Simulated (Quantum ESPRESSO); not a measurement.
```
CELL_PARAMETERS angstrom
     -3.16734     3.16734     3.16734
      3.16734    -3.16734     3.16734
      3.16734     3.16734    -3.16734
ATOMIC_POSITIONS crystal
  Mo 0.00000 0.00000 0.00000
  F  0.70436 0.70436 0.00000
  F  0.29564 0.29564 0.00000
  F  0.00000 0.70436 0.70436
  F  0.00000 0.29564 0.29564
  F  0.70436 0.00000 0.70436
  F  0.29564 0.00000 0.29564
```
The cell was made here from a computed Materials Project entry: F2 and its equivalents moved by 0.04 Å along (0.00, 0.00, -1.00), space group kept. The parent is MoF6 in Im-3m; whether this form has been observed was not checked. Stability against distortions was not tested. The run has no spin polarisation.

A lattice sum over point charges, one formal value an element (Mo +6, F -1), with no Sternheimer factor, costs far less than a self-consistent run. Taken along the main axis of each site's self-consistent tensor, it gives:

```json
[
 {"site": "F (atoms 2, 3, 4, 5, 6, 7)", "V along that axis, point charges (a.u.)": "0.242"}
]
```

### Question
How do the values of a PBE PAW density (pw.x of a modified build of Quantum ESPRESSO, JTH datasets) with the all-electron reconstruction of Petrilli and co-workers compare?

### Answer
```json
[
 {"site": "F", "Vzz, PAW (a.u.)": "0.464", "PAW over point charges": "1.9"}
]
```
  Cores are frozen. Against all-electron runs on small test molecules, this scheme's |Vzz| missed by −6 to +4 % (−29 % in KF) on F.
